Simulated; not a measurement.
YGa under strain

The calculation used DFT PBEsol, scalar-relativistic, plane waves, PAW. Settings: 420 eV cutoff, 8×4×10 k-mesh, Gaussian smearing of 0.10 eV, no spin polarisation.

The relaxed crystal:

```yaml
crystal:
  lattice:
    - [4.27884, 0.00000, 0.00000]
    - [0.00000, 10.78901, 0.00000]
    - [0.00000, 0.00000, 4.01379]
  atoms:
    - { symbol: Y, position: [0.00000, 0.13996, 0.25000] }
    - { symbol: Y, position: [0.50000, 0.36004, 0.75000] }
    - { symbol: Y, position: [0.50000, 0.63996, 0.25000] }
    - { symbol: Y, position: [0.00000, 0.86004, 0.75000] }
    - { symbol: Ga, position: [0.00000, 0.42448, 0.25000] }
    - { symbol: Ga, position: [0.50000, 0.07552, 0.75000] }
    - { symbol: Ga, position: [0.50000, 0.92448, 0.25000] }
    - { symbol: Ga, position: [0.00000, 0.57552, 0.75000] }
```

Deformation: uniaxial strain along a, with the lengths of b and c and the atoms relaxed and the angles held, all within the symmetry that the strain leaves. Energies are extrapolated to zero smearing.

| strain (%) | ΔE (meV/atom) | a (Å) | b (Å) | c (Å) |
| --- | --- | --- | --- | --- |
| -6.0 | 14.2 | 4.022 | 10.941 | 4.135 |
| -4.0 | 7.6 | 4.108 | 10.876 | 4.096 |
| -2.0 | 2.3 | 4.193 | 10.825 | 4.051 |
| +0.0 | 0.0 | 4.279 | 10.789 | 4.014 |
| +2.0 | 2.4 | 4.364 | 10.759 | 3.976 |
| +4.0 | 8.8 | 4.450 | 10.733 | 3.939 |
| +6.0 | 19.8 | 4.536 | 10.711 | 3.904 |

Question: Does one stiffness describe the whole range?

Answer: No: the innermost pair of points gives (1/V) d²E/dε² = 81 GPa and a cubic fit over all points 64 GPa, so terms beyond the third order count over this range.

Question: How does the free axis b answer a small strain?

Answer: Between the innermost points its strain is -0.15 times the applied one.

Wall times with 8 atoms in the input, where recorded: PBEsol single point, 63 s; PBEsol cell relaxation (6 runs), 4.5 to 7.3 min each. They ran on one thread of Arm Neoverse V1. Launch command: `dft run input.yaml --threads 1 --pin off --max-ram 2560MiB --backend cpu --events-out ev --progress --plain --runs-dir out`. This isn't a like-for-like benchmark. The hosts were shared, so the times are rough. The program was a development build.
